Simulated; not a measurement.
The relaxed structure here is a generated cell of As: the first start was made by placing the elements on the sites of a structure type, and the end was not matched to a known phase here, so it may be hypothetical. Known forms of As include space group No. 166.

A relaxed structure of As. Space group Fd-3m (No. 227), diamond type. The numbers are results of r2SCAN (plane waves to 500 eV, PAW, scalar-relativistic), not measurements.

Space group Fd-3m, origin choice 1 (No. 227); a = b = c = 6.0542 Å, α = β = γ = 90.00°

```json
[
 {"atom": "As", "site": "8b", "symmetry": "-43m", "x": "0.5000", "y": "0.5000", "z": "0.5000"}
]
```
(The calculation used a cell of 2 atoms; values per cell refer to that cell.)

```yaml
volume_per_atom: 27.74 Å³
density: 4.49 g/cm³
band_gap: zero (metallic)
Density of states at the Fermi level: about 0.20 states/eV/atom (0.05 eV Fermi–Dirac broadening, 13×13×13 k-mesh)
shortest_distances: As–As 2.62 Å
k-mesh: 13×13×13
```

The calculation was run without spin polarisation.

The run could not lower the symmetry of its start; a shaken copy of this end point relaxes with r2SCAN to a layered R-3m structure (No. 166), 0.42 eV/atom lower. That is not grey arsenic, which has the same space group: its primitive cell holds four atoms instead of two, and its layers lie further apart.
